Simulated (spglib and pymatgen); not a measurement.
```cif
data_Ir3Nb
_chemical_formula_sum 'Nb1 Ir3'
_space_group_name_H-M_alt 'Pm-3m'
_space_group_IT_number 221
_space_group_name_Hall '-P 4 2 3'
_cell_length_a 3.91341
_cell_length_b 3.91341
_cell_length_c 3.91341
_cell_angle_alpha 90.000
_cell_angle_beta 90.000
_cell_angle_gamma 90.000
loop_
_atom_site_label
_atom_site_type_symbol
_atom_site_symmetry_multiplicity
_atom_site_Wyckoff_symbol
_atom_site_fract_x
_atom_site_fract_y
_atom_site_fract_z
_atom_site_occupancy
Nb1 Nb 1 a 0.00000 0.00000 0.00000 1
Ir1 Ir 3 c 0.00000 0.50000 0.50000 1
```

Problem. What layers does a cut along (001) meet, and what is the surface unit cell?

Solution. Surface mesh 3.913 Å × 3.913 Å, angle 90.0°, area 15.31 Å². The stacking repeats (up to a lateral shift) every 3.913 Å. Layers (atoms within 0.1 Å grouped), per mesh:

| layer | height (Å) | atoms | gap to next (Å) |
|---|---|---|---|
| 1 | 0.00 | Ir Nb | 1.96 |
| 2 | 1.96 | Ir2 | 1.96 |

Coordinates from mp-1339 of the Materials Project (computed, not measured). By spglib and pymatgen, symprec 0.01 Å.
